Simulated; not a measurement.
Phonons of hypothetical Ga (diamond) at Γ, L = (0.5, 0.0, 0.0), X = (0.5, 0.5, 0.0).

hypothetical Ga (diamond)

```yaml
crystal:
  lattice:
    - [0.00000, 2.94216, 2.94216]
    - [2.94216, 0.00000, 2.94216]
    - [2.94216, 2.94216, 0.00000]
  atoms:
    - { symbol: Ga, position: [0.75000, 0.75000, 0.75000] }
    - { symbol: Ga, position: [0.50000, 0.50000, 0.50000] }
```

Calculation: PBE (plane waves to 420 eV, PAW, scalar-relativistic). Harmonic phonons by density-functional perturbation theory on a 14×14×14 k mesh, in cm⁻¹ and rounded to 5; i marks imaginary ones, q is in fractions of the reciprocal vectors of the cell shown, and the three acoustic modes at Γ are left out. Ga was placed on the diamond prototype; in this space group it isn't among the measured cells at hand, so it is a hypothetical phase, unless it forms under other conditions. Ga was relaxed with its symmetry unable to fall.

```tsv
q	wavenumbers (cm⁻¹)
Γ	155 (×3)
L = (0.5, 0.0, 0.0)	30i (×2), 25, 150, 165 (×2)
X = (0.5, 0.5, 0.0)	25i (×2), 105 (×2), 180 (×2)
```

The structure is unstable at this level: the lowest mode is 30i cm⁻¹ at L = (0.5, 0.0, 0.0).

Highest mode: 180 cm⁻¹ at X = (0.5, 0.5, 0.0).
